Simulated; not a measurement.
The cell whose phonons are given is a generated cell of GaPt: the first start was made by placing the elements on the sites of a structure type, and the end was not matched to a known phase here, so it may be hypothetical.

Phonons of a relaxed structure of GaPt by density-functional perturbation theory (low response-accuracy setting, no LO–TO term) at Γ and zone-boundary points with q components 0 or ½ of the primitive reciprocal vectors. Level of theory: PBE (plane waves to 420 eV, PAW, scalar-relativistic). Γ-centred k-mesh 16×16×16, Fermi–Dirac smearing 0.05 eV. The values are rounded to 5 cm⁻¹; in metals and narrow-gap cells they move by 10 % and more with mesh and smearing.

```yaml
crystal:
  lattice:
    - [0.00000, 2.58401, 2.58401]
    - [2.58401, 0.00000, 2.58401]
    - [2.58401, 2.58401, 0.00000]
  atoms:
    - { symbol: Ga, position: [0.00000, 0.00000, 0.00000] }
    - { symbol: Pt, position: [0.50000, 0.50000, 0.50000] }
```

Space group Fm-3m (No. 225), rock salt type.

```tsv
q	wavenumbers (cm⁻¹; i marks imaginary)
Γ	0 (×3), 145 (×3)
L (½, 0, 0)	55 (×2), 85, 165 (×2), 195
X (½, ½, 0)	90i, 50i (×2), 160 (×2), 185
```

What do these wavenumbers say about the structure?

It is dynamically unstable: imaginary modes at X (½, ½, 0) (90i cm⁻¹).

The atoms are displaced along the most unstable mode at X (½, ½, 0) (largest move 0.15 Å) and cell and atoms are relaxed. What results?

The pattern moves Ga by 1.00, Pt by 0.83 (largest amplitude of each element, relative to the largest of all) and lowers the symmetry to P4/nmm (No. 129) in a cell of 4 atoms. On relaxation it does not go back: it reaches P4/nmm (No. 129), 0.16 eV/atom below the parent; volume -7.5 %.

The relaxed cell of GaPt, which may be hypothetical too, has the tetragonal space group P4/nmm, origin choice 1 (No. 129), Pearson symbol tP4. Cell: a = b = 3.4680 Å, c = 5.3109 Å, α = β = γ = 90.00°. Ga on 2c sees 6 Pt at 2.592–2.719 Å. Pt on 2c has 6 Ga at 2.592–2.719 Å and 4 Pt at 3.062 Å and 4 Pt at 3.468 Å. (Neighbours: up to the widest gap in distance over summed covalent radii, below 1.35, at either atom.)

All runs were done without spin polarisation, so magnetic order was not tested.
